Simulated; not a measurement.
## Profile along the Mo–P line in MoP (WC type, space group P-6m2)

MoP (WC type, space group P-6m2)

```xyz
2
Lattice="3.2350 0.0000 0.0000 -1.6175 2.8016 0.0000 0.0000 0.0000 3.1816" Properties=species:S:1:pos:R:3 pbc="T T T"
Mo     0.0000     0.0000     0.0000
P      1.6175     0.9339     1.5908
```

Fields along a shortest Mo–P line of a (-1 2 -1 0) plane (2.45 Å), from Mo to P, interpolated on the slice's grid (step about 0.2 Å). The numbers are results of r2SCAN (plane waves to 500 eV, PAW, scalar-relativistic), not measurements. k mesh 17×17×15. Inside the PAW spheres the values are not all-electron values, and peaks at nuclei hang on which shells count as valence. MoP is run without spin polarisation. MoP was relaxed with its symmetry unable to fall.

```json
[
 {"distance from Mo (Å)": "0.00", "valence electron density (e/Å³)": "6.18", "electron localisation function": "x"},
 {"distance from Mo (Å)": "0.12", "valence electron density (e/Å³)": "6.35", "electron localisation function": "x"},
 {"distance from Mo (Å)": "0.25", "valence electron density (e/Å³)": "6.49", "electron localisation function": "x"},
 {"distance from Mo (Å)": "0.37", "valence electron density (e/Å³)": "6.19", "electron localisation function": "x"},
 {"distance from Mo (Å)": "0.49", "valence electron density (e/Å³)": "5.21", "electron localisation function": "x"},
 {"distance from Mo (Å)": "0.61", "valence electron density (e/Å³)": "3.80", "electron localisation function": "0.75"},
 {"distance from Mo (Å)": "0.74", "valence electron density (e/Å³)": "2.40", "electron localisation function": "0.66"},
 {"distance from Mo (Å)": "0.86", "valence electron density (e/Å³)": "1.38", "electron localisation function": "0.50"},
 {"distance from Mo (Å)": "0.98", "valence electron density (e/Å³)": "0.83", "electron localisation function": "0.36"},
 {"distance from Mo (Å)": "1.10", "valence electron density (e/Å³)": "0.61", "electron localisation function": "0.34"},
 {"distance from Mo (Å)": "1.23", "valence electron density (e/Å³)": "0.55", "electron localisation function": "0.45"},
 {"distance from Mo (Å)": "1.35", "valence electron density (e/Å³)": "0.57", "electron localisation function": "0.63"},
 {"distance from Mo (Å)": "1.47", "valence electron density (e/Å³)": "0.63", "electron localisation function": "0.76"},
 {"distance from Mo (Å)": "1.59", "valence electron density (e/Å³)": "0.72", "electron localisation function": "0.81"},
 {"distance from Mo (Å)": "1.72", "valence electron density (e/Å³)": "0.76", "electron localisation function": "0.80"},
 {"distance from Mo (Å)": "1.84", "valence electron density (e/Å³)": "0.73", "electron localisation function": "0.66"},
 {"distance from Mo (Å)": "1.96", "valence electron density (e/Å³)": "0.57", "electron localisation function": "x"},
 {"distance from Mo (Å)": "2.08", "valence electron density (e/Å³)": "0.35", "electron localisation function": "x"},
 {"distance from Mo (Å)": "2.21", "valence electron density (e/Å³)": "0.15", "electron localisation function": "x"},
 {"distance from Mo (Å)": "2.33", "valence electron density (e/Å³)": "0.05", "electron localisation function": "x"},
 {"distance from Mo (Å)": "2.45", "valence electron density (e/Å³)": "0.04", "electron localisation function": "x"}
]
```

x: too close to a nucleus for the ELF to mean much.

Density on the Mo–P line (2.45 Å) at its density minimum, 1.3 Å from Mo: 0.55 e/Å³. ELF at that point: 0.5.
